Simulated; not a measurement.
Input file for the program:

Input:
```yaml
crystal:
  lattice:
    - [3.160584636, 0.0, 0.0]
    - [-1.580292318, 2.7371465856, 0.0]
    - [0.0, 0.0, 4.9956694301]
  atoms:
    - { symbol: Hf, position: [0.3333333333, 0.6666666667, 0.75] }
    - { symbol: Hf, position: [0.6666666667, 0.3333333333, 0.25] }
kpoints:
  mp_grid: { grid: [15, 15, 8] }
  band_path:
    path:
      - [[0.0, 0.0, 0.0], [0.5, 0.0, 0.0], [0.3333333333, 0.3333333333, 0.0], [0.0, 0.0, 0.0], [0.0, 0.0, 0.5], [0.5, 0.0, 0.5], [0.3333333333, 0.3333333333, 0.5], [0.0, 0.0, 0.5]]  # Γ-M-K-Γ-A-L-H-A
      - [[0.5, 0.0, 0.5], [0.5, 0.0, 0.0]]  # L-M
      - [[0.3333333333, 0.3333333333, 0.5], [0.3333333333, 0.3333333333, 0.0]]  # H-K
    npoints: 12
basis: { xc_grid: 2 }
hamiltonian:
  xc: pbesol
  pseudopotentials: { kind: paw }
scf:
  n_extra_bands: 8
  convergence: { dr2_threshold: 0.0000000001 }
  occupations: { method: gaussian, width: 0.1 }
checkpoint: { write: metal.run }
output:
  forces: true
  stress: true
  eigenvalues: true
  cutoff_correction: 700 eV
  dos:
    e_range: [-15.0, 12.0]
    de: 0.05
    nscf_kmesh: { grid: [23, 23, 13] }
    projected: { site_lists: { cell: [Hf] } }
```

Output (shortened):

```
Pseudopotential: Hf, paw, valence charge 26
Functional definition: PBEsol
Crystal: 2 atoms, lattice volume = 43.217 Å³
Basis set: ecut = 420 eV, 845 PW (Γ), exchange–correlation on 48×48×72 points (8 copies of the dense FFT grid, shifted against one another)
Bands: 34, of which v1, the nominal top of the filled ones, is band 26 counted from 1 (25 counted from 0)
Symmetry: 24 space group operations
Space group: P63/mmc (ITA 194), of the structure as read, at distance tolerance 3.5e-5 Å
k-points: 135 of 1800
SCF iter   1: F=—  HF=-31196.054213 eV  |F-HF|=—  |Δ(HF+E_count)|=         —  Δρ=3.21e-3  dr2=2.06e-3  ethr=1.77e-3  ⟨swp⟩=4.8  Hψ=15360  notcnv=0  defer=26
preconditioner: auto → Kerker (q_TF=auto, 2.814 Å⁻¹)
SCF iter   2: F=—  HF=-31196.054582 eV  |F-HF|=—  |Δ(HF+E_count)|=   3.70e-4  Δρ=1.87e-3  dr2=6.53e-4  ethr=3.96e-6  ⟨swp⟩=2.1  Hψ=8390  notcnv=0  defer=50
SCF iter   3: F=—  HF=-31196.054762 eV  |F-HF|=—  |Δ(HF+E_count)|=   1.79e-4  Δρ=7.39e-4  dr2=1.65e-4  ethr=1.26e-6  ⟨swp⟩=2.0  Hψ=6253  notcnv=0  defer=50
SCF iter   4: F=—  HF=-31196.054720 eV  |F-HF|=—  |Δ(HF+E_count)|=   4.17e-5  Δρ=1.73e-4  dr2=8.35e-6  ethr=3.17e-7  ⟨swp⟩=2.0  Hψ=7698  notcnv=0  defer=50
SCF iter   5: F=—  HF=-31196.054728 eV  |F-HF|=—  |Δ(HF+E_count)|=   8.37e-6  Δρ=3.54e-5  dr2=2.90e-7  ethr=1.60e-8  ⟨swp⟩=2.0  Hψ=7805  notcnv=0  defer=50
SCF iter   6: F=—  HF=-31196.054726 eV  |F-HF|=—  |Δ(HF+E_count)|=   1.76e-6  Δρ=6.72e-6  dr2=1.34e-8  ethr=5.57e-10  ⟨swp⟩=1.3  Hψ=4867  notcnv=0  defer=50
SCF iter   7: F=—  HF=-31196.054726 eV  |F-HF|=—  |Δ(HF+E_count)|=   9.41e-9  Δρ=2.53e-6  dr2=1.39e-9  ethr=2.58e-11  ⟨swp⟩=2.0  Hψ=7809  notcnv=0  defer=50
SCF iter   8: F=—  HF=-31196.054726 eV  |F-HF|=—  |Δ(HF+E_count)|=  4.44e-10  Δρ=9.94e-7  dr2=1.90e-10  ethr=2.68e-12  ⟨swp⟩=2.0  Hψ=7268  notcnv=0  defer=50
SCF iter   9: F=-31196.054726 eV  HF=-31196.054726 eV  |F-HF|=3.64e-12  |Δ(HF+E_count)|=  8.73e-11  Δρ=1.99e-7  dr2=9.84e-12  ethr=1.00e-12  ⟨swp⟩=8.3  Hψ=20714  notcnv=0
SCF 1 converged in 9 iterations: F = -31196.054726 eV  dr2 = 9.84e-12
NSCF: frozen V_eff on 111 k-points
NSCF: frozen V_eff on 392 k-points
SCF converged after 9 iterations
Free energy (F): -31196.054726 eV
Harris-Foulkes:  -31196.054726 eV  (|F-HF|=3.64e-12)
Internal energy: -31196.047313 eV  (E = F + TS)
E sigma→0 (E₀):  -31196.051020 eV
Entropy (-TS):   -0.007413 eV (-3.707 meV/atom)
Estimated correction to a cutoff of 700 eV: -0.002677 eV
Fermi energy:    20.516677 eV
--- Per-component energies (eV) ---
  E_band       = 108.675029
  E_kinetic    = 851.334614
  E_local      = -9969.418913  (includes V_loc(G=0)·N_el)
  E_nonlocal   = -2477.138593
  E_hartree    = 4700.274870
  E_xc         = -596.336903
  E_vxc        = -532.999038  (∫ρ·V_xc dr)
  E_paw        = -13615.298070  (= ΣΔE_a)
  E_vpaw       = 2836.347198  (= ΣTr[D̂ρ^β])
  E_aug_tail   = -0.000003  (compensation charges beyond the density's cutoff)
  E_ewald      = -10091.966499
  E_core_change = 2.502183  (= ΣΔE_core)
  E_smearing   = -0.007413  (= −TS)
  E_closure    = 0.000000  (closes the sum)
  Σ components = -31196.054726   (vs F -31196.054726, Δ=0.00e0)
  [band-id]    e_kinetic+e_local+e_nonlocal+2·e_hartree+e_vxc+e_vpaw+e_augmentation_tail = 108.675005   (vs E_band 108.675029, Δ=-2.37e-5)
--- Forces (eV/Å), atoms counted from 1 ---
  atom   1  Hf     0.00000000     0.00000000     0.00000000
  atom   2  Hf     0.00000000     0.00000000     0.00000000
  max |Σ_I F_I| component: 5.55e-17 eV/Å
--- Stress (GPa, compression-positive) ---
       -0.001141       0.000000       0.000000
        0.000000      -0.001141       0.000000
        0.000000       0.000000      -0.000240
  P = ⅓ Tr σ = -0.0008 GPa (-0.008 kbar)
--- Band table (eV; the first three rows and the last of 135) ---
  k-point 0: bands = ["-41.2871", "-41.2028", "-10.5058", "-9.6670", "-9.6670", "-9.5227", "-9.5222", "-9.5222", "8.7424", "8.7807", "8.7816", "8.7816", "8.7829", "8.7829", "8.7886", "8.7955", "8.7955", "8.8041", "8.8253", "8.8253", "8.8719", "8.8759", …
  k-point 1: bands = ["-41.2839", "-41.2060", "-10.4710", "-9.6616", "-9.6616", "-9.5630", "-9.5278", "-9.5278", "8.7429", "8.7716", "8.7716", "8.7826", "8.7844", "8.7903", "8.7903", "8.7953", "8.7953", "8.8055", "8.8285", "8.8285", "8.8720", "8.8757", …
  k-point 2: bands = ["-41.2748", "-41.2152", "-10.3708", "-9.6766", "-9.6460", "-9.6460", "-9.5436", "-9.5436", "8.7449", "8.7646", "8.7646", "8.7754", "8.7802", "8.7802", "8.7878", "8.8065", "8.8088", "8.8088", "8.8331", "8.8331", "8.8725", "8.8753", …
  k-point 134: bands = ["-41.1975", "-41.1975", "-10.2760", "-10.2760", "-10.0379", "-10.0379", "-9.6751", "-9.6751", "8.7776", "8.7776", "8.7810", "8.7810", "8.7932", "8.7932", "8.8011", "8.8011", "8.8023", "8.8023", "8.8052", "8.8052", "8.8521", "8.8521", …
```

Cost: around 50 core-seconds (rough) on shared cores.

Space group P6_3/mmc (hcp (Mg type)). Symmetry was held in the PBEsol relaxation. The run is not spin-polarised. Scalar-relativistic: spin–orbit coupling is off unless named, which matters more the heavier the elements.

Potentials: the later of the program's two PAW sets.

The program is a plane-wave DFT code.
